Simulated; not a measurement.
A run. Input:

Input:
```yaml
crystal:
  lattice:
    - [1.4554828941, -5.6486964574, 0.0]
    - [1.4554828941, 5.6486964574, 0.0]
    - [0.0, 0.0, 4.8606841103]
  atoms:
    - { symbol: Zr, position: [0.6788860515, 0.3211139485, 0.25] }
    - { symbol: Ta, position: [0.9356356993, 0.0643643007, 0.25] }
    - { symbol: Zr, position: [0.3211139485, 0.6788860515, 0.75] }
    - { symbol: Ta, position: [0.0643643007, 0.9356356993, 0.75] }
kpoints:
  mp_grid: { grid: [14, 14, 9] }
  band_path:
    path:
      - [[0.0, 0.0, 0.0], [-0.5, 0.5, 0.0], [-0.2665980758, 0.7334019242, 0.0]]  # Γ-Y-C_0
      - [[0.2665980758, 0.2665980758, 0.0], [0.0, 0.0, 0.0], [0.0, 0.0, 0.5], [0.2665980758, 0.2665980758, 0.5]]  # Σ_0-Γ-Z-A_0
      - [[-0.2665980758, 0.7334019242, 0.5], [-0.5, 0.5, 0.5], [-0.5, 0.5, 0.0]]  # E_0-T-Y
      - [[0.0, 0.0, 0.0], [0.0, 0.5, 0.0], [0.0, 0.5, 0.5], [0.0, 0.0, 0.5], [-0.5, 0.5, 0.5]]  # Γ-S-R-Z-T
    npoints: 10
basis: { xc_grid: 2 }
hamiltonian:
  xc: pbesol
  pseudopotentials: { paw: { folder: ./paw }, kind: paw }
scf:
  n_extra_bands: 8
  convergence: { dr2_threshold: 0.0000000001 }
  occupations: { method: gaussian, width: 0.1 }
checkpoint: { write: metal.run }
output:
  forces: true
  stress: true
  eigenvalues: true
  cutoff_correction: 700 eV
  dos:
    e_range: [-15.0, 12.0]
    de: 0.05
    nscf_kmesh: { grid: [22, 22, 13] }
    projected: { site_lists: { cell: [Ta, Zr] } }
```

Output (shortened):

```
basis.fft_grid_basis auto: the FFT boxes are laid along the combinations [[1, 1, 0], [0, 1, 0], [0, 0, 1]] of the cell's own vectors, 2.911, 5.833 and 4.861 Å …
Pseudopotential: Zr, paw, valence charge 12
Pseudopotential: Ta, paw, valence charge 13
Functional definition: PBEsol
Crystal: 4 atoms, lattice volume = 79.925 Å³
Basis set: ecut = 420 eV, 1567 PW (Γ), FFT grids on a1+a2, a2, a3, exchange–correlation on 40×80×72 points (8 copies of the dense FFT grid, shifted against one another)
Bands: 33, of which v1, the nominal top of the filled ones, is band 25 counted from 1 (24 counted from 0)
Symmetry: 8 space group operations
Space group: Cmcm (ITA 63), of the structure as read, at distance tolerance 4.3e-5 Å
k-points: 285 of 1764
SCF iter   1: F=—  HF=-27872.470760 eV  |F-HF|=—  |Δ(HF+E_count)|=         —  Δρ=5.31e-2  dr2=6.95e0  ethr=3.10e-3  ⟨swp⟩=4.9  Hψ=34024  notcnv=0
preconditioner: auto → Kerker (q_TF=auto, 2.523 Å⁻¹)
SCF iter   2: F=—  HF=-27871.681788 eV  |F-HF|=—  |Δ(HF+E_count)|=   7.89e-1  Δρ=2.97e-2  dr2=1.84e0  ethr=3.10e-3  ⟨swp⟩=2.1  Hψ=13539  notcnv=0  defer=579
SCF iter   3: F=—  HF=-27871.377194 eV  |F-HF|=—  |Δ(HF+E_count)|=   3.05e-1  Δρ=4.46e-3  dr2=1.37e-2  ethr=3.10e-3  ⟨swp⟩=2.0  Hψ=12596  notcnv=0  defer=579
SCF iter   4: F=—  HF=-27871.374682 eV  |F-HF|=—  |Δ(HF+E_count)|=   2.51e-3  Δρ=7.53e-4  dr2=6.62e-4  ethr=2.74e-5  ⟨swp⟩=2.1  Hψ=12422  notcnv=0  defer=548
SCF iter   5: F=—  HF=-27871.374569 eV  |F-HF|=—  |Δ(HF+E_count)|=   1.13e-4  Δρ=1.26e-4  dr2=1.39e-5  ethr=1.32e-6  ⟨swp⟩=2.2  Hψ=13122  notcnv=0  defer=548
SCF iter   6: F=—  HF=-27871.374574 eV  |F-HF|=—  |Δ(HF+E_count)|=   5.02e-6  Δρ=2.18e-5  dr2=4.70e-7  ethr=2.79e-8  ⟨swp⟩=2.2  Hψ=13376  notcnv=0  defer=548
SCF iter   7: F=—  HF=-27871.374573 eV  |F-HF|=—  |Δ(HF+E_count)|=   1.15e-6  Δρ=3.88e-6  dr2=1.40e-8  ethr=9.40e-10  ⟨swp⟩=2.0  Hψ=12694  notcnv=0  defer=548
SCF iter   8: F=—  HF=-27871.374573 eV  |F-HF|=—  |Δ(HF+E_count)|=   3.47e-9  Δρ=6.44e-7  dr2=3.59e-10  ethr=2.79e-11  ⟨swp⟩=2.0  Hψ=12887  notcnv=0  defer=548
SCF iter   9: F=-27871.374573 eV  HF=-27871.374573 eV  |F-HF|=3.64e-12  |Δ(HF+E_count)|=  5.82e-11  Δρ=1.18e-7  dr2=1.06e-11  ethr=1.00e-12  ⟨swp⟩=9.9  Hψ=38068  notcnv=0
SCF 1 converged in 9 iterations: F = -27871.374573 eV  dr2 = 1.06e-11
NSCF: frozen V_eff on 114 k-points
NSCF: frozen V_eff on 931 k-points
SCF converged after 9 iterations
Free energy (F): -27871.374573 eV
Harris-Foulkes:  -27871.374573 eV  (|F-HF|=3.64e-12)
Internal energy: -27871.355347 eV  (E = F + TS)
E sigma→0 (E₀):  -27871.364960 eV
Entropy (-TS):   -0.019226 eV (-4.807 meV/atom)
Estimated correction to a cutoff of 700 eV: -0.002102 eV
Fermi energy:    16.493874 eV
--- Per-component energies (eV) ---
  E_band       = -399.608727
  E_kinetic    = 1421.936519
  E_local      = -2318.509474  (includes V_loc(G=0)·N_el)
  E_nonlocal   = 136.128807
  E_hartree    = 796.795879
  E_xc         = -945.230752
  E_vxc        = -832.177754  (∫ρ·V_xc dr)
  E_paw        = -22182.249219  (= ΣΔE_a)
  E_vpaw       = -400.578765  (= ΣTr[D̂ρ^β])
  E_aug_tail   = 0.000147  (compensation charges beyond the density's cutoff)
  E_ewald      = -4780.986123
  E_core_change = 0.758868  (= ΣΔE_core)
  E_smearing   = -0.019226  (= −TS)
  E_closure    = 0.000000  (closes the sum)
  Σ components = -27871.374573   (vs F -27871.374573, Δ=0.00e0)
  [band-id]    e_kinetic+e_local+e_nonlocal+2·e_hartree+e_vxc+e_vpaw+e_augmentation_tail = -399.608760   (vs E_band -399.608727, Δ=-3.30e-5)
--- Forces (eV/Å), atoms counted from 1 ---
  atom   1  Zr     0.00000000    -0.00037225     0.00000000
  atom   2  Ta     0.00000000     0.00081367     0.00000000
  atom   3  Zr     0.00000000     0.00037225     0.00000000
  atom   4  Ta     0.00000000    -0.00081367     0.00000000
  max |Σ_I F_I| component: 1.39e-17 eV/Å
--- Stress (GPa, compression-positive) ---
       -0.005283       0.000000       0.000000
        0.000000      -0.004357       0.000000
        0.000000       0.000000       0.009596
  P = ⅓ Tr σ =  0.0000 GPa ( 0.000 kbar)
--- Band table (eV; the first three rows and the last of 285) ---
  k-point 0: bands = ["-51.0301", "-50.9724", "-31.7883", "-31.7078", "-17.8573", "-17.5977", "-17.4469", "-17.2291", "-17.2250", "-17.1425", "-10.0599", "-9.9574", "-9.7946", "-9.6011", "-9.3197", "-9.2104", "9.4832", "12.4921", "13.7677", "13.8759", …
  k-point 1: bands = ["-51.0284", "-50.9742", "-31.7859", "-31.7102", "-17.8516", "-17.6101", "-17.4378", "-17.2306", "-17.2225", "-17.1450", "-10.0619", "-9.9609", "-9.7843", "-9.6079", "-9.3165", "-9.2139", "9.6023", "12.4742", "13.5301", "13.7085", …
  k-point 2: bands = ["-51.0234", "-50.9792", "-31.7791", "-31.7174", "-17.8353", "-17.6429", "-17.4121", "-17.2381", "-17.2153", "-17.1521", "-10.0639", "-9.9723", "-9.7583", "-9.6252", "-9.3074", "-9.2238", "9.9447", "12.3620", "13.1456", "13.4565", …
  k-point 284: bands = ["-51.0063", "-50.9963", "-31.7563", "-31.7421", "-17.7601", "-17.7167", "-17.3268", "-17.2898", "-17.1910", "-17.1765", "-10.0828", "-10.0595", "-9.7034", "-9.6688", "-9.2745", "-9.2562", "11.7331", "12.1828", "13.1304", "13.4596", …
```

Cost: roughly 3 core-minutes on shared cores.

The start of the workflow was typed in or built on a structure type; neither database checked (COD, Materials Project) lists it. Its standing as an ambient phase is unchecked. Symmetry was held in the PBEsol relaxation; whether a distortion lowers the energy is not shown. The run is not spin-polarised. Its formation energy is positive at this level, so the cell may be metastable or incomplete. Spin–orbit coupling is left out wherever it is not named.

Potentials: the earlier of the program's two PAW sets. The files were generated under PBE; for other functionals the program regenerates the frozen cores, and for LDA and PBEsol the local potential too.

The program is a plane-wave DFT code.
